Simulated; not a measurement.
¹⁷O NMR of the central transition in CsCdPO4

Cell: a diffraction structure from the COD, ions relaxed with PBE at fixed cell.

Space group P2_1 (No. 4); a = 9.0589, b = 5.6406, c = 9.4634 Å, β = 90.24°.

```csv
site,Wyckoff,site symmetry,x,y,z
Cs1,2a,1,0.1762,0.8857,0.0165
Cs3,2a,1,0.3265,0.9273,0.5167
Cd5,2a,1,0.0751,0.4392,0.3413
Cd7,2a,1,0.5967,0.8763,0.1629
P9,2a,1,0.6016,0.8758,0.8109
P11,2a,1,0.9162,0.9048,0.3067
O13,2a,1,0.9360,0.6853,0.2088
O15,2a,1,0.4176,0.1081,0.2265
O17,2a,1,0.6891,0.9027,0.9521
O19,2a,1,0.4466,0.9935,0.8215
O21,2a,1,0.9835,0.1257,0.2340
O23,2a,1,0.0014,0.8425,0.4464
O25,2a,1,0.7494,0.9451,0.3396
O27,2a,1,0.6897,0.9978,0.6898
```

One atom of each set is listed.

The numbers come from a DFT calculation (r2SCAN, plane waves and PAW, scalar-relativistic, 500 eV cutoff, Γ-centred 3×4×3 k-points, Fermi–Dirac smearing 0.02 eV).

¹⁷O has I = 5/2 and Q = -25.58 mb (Pyykkö 2018); at 18.8 T its Larmor frequency is ν₀ = 108.6 MHz. Only the quadrupole interaction is simulated: positions count from each site's isotropic chemical shift, and J coupling is left out, as are shift anisotropy and dipolar coupling, which fast spinning averages.

Question: Give C_Q, η, the quadrupolar product P_Q = |C_Q|(1 + η²/3)^½, the second-order isotropic shift and the breadth of the pattern (fast magic-angle spinning) for each O site.

Answer: 

```
site                                                                          first shell  C_Q (MHz)     η  P_Q (MHz)  δ_QIS (ppm)  breadth (kHz)
 O13  1 P at 1.56 Å, 1 Cd at 2.25 Å, angle 103°; also 2 Cs at 2.90–3.06 Å, 1 Cd at 3.28 Å      -5.01  0.51       5.22        -13.9           3.50
 O15                  1 P at 1.56 Å, 1 Cd at 2.17 Å, angle 127°; also 2 Cs at 3.05–3.20 Å      -5.95  0.42       6.12        -19.1           4.79
 O17                  1 P at 1.56 Å, 1 Cd at 2.17 Å, angle 126°; also 2 Cs at 3.00–3.17 Å      -5.87  0.48       6.09        -18.9           4.75
 O19                  1 P at 1.56 Å, 1 Cd at 2.20 Å, angle 126°; also 2 Cs at 3.10–3.13 Å      -5.63  0.45       5.82        -17.2           4.34
 O21                  1 P at 1.55 Å, 1 Cd at 2.20 Å, angle 126°; also 2 Cs at 3.02–3.14 Å      -5.73  0.39       5.88        -17.6           4.42
 O23       1 P at 1.57 Å, 1 Cd at 2.20 Å, angle 124°; also 1 Cd at 2.57 Å, 1 Cs at 3.05 Å      -5.34  0.62       5.68        -16.4           4.12
 O25                  1 P at 1.56 Å, 1 Cd at 2.20 Å, angle 115°; also 2 Cs at 3.12–3.30 Å      -5.40  0.62       5.74        -16.8           4.21
 O27                       1 P at 1.56 Å, 1 Cd at 2.18 Å, angle 122°; also 1 Cs at 3.12 Å      -5.64  0.51       5.88        -17.6           4.43
```

δ_QIS = −(ν_Q²/30ν₀²)[I(I+1) − 3/4](1 + η²/3) × 10⁶ ppm with ν_Q = 3|C_Q|/[2I(2I−1)]; it falls as 1/B₀² in ppm, and the breadth as 1/B₀ in kHz.

At O21 and O23 V_zz points along the shorter of its two bonds, to P (within 11°) in each case.

The largest force is 0.6 eV/Å, so the atoms aren't at the calculated equilibrium and relaxing them would move these values. Without spin–orbit coupling (the program notes it for Cd) the gradients can shift by some per cent, and by up to a factor of two, as the program warns.

The run behind this (28 atoms in its input) took 7.3 min on one thread of Arm Neoverse V1. The command was `dft run input.yaml --threads 1 --pin off --max-ram 3072MiB --backend cpu --events-out ev --progress --plain --runs-dir out`. The host was shared, and the program was a development build.
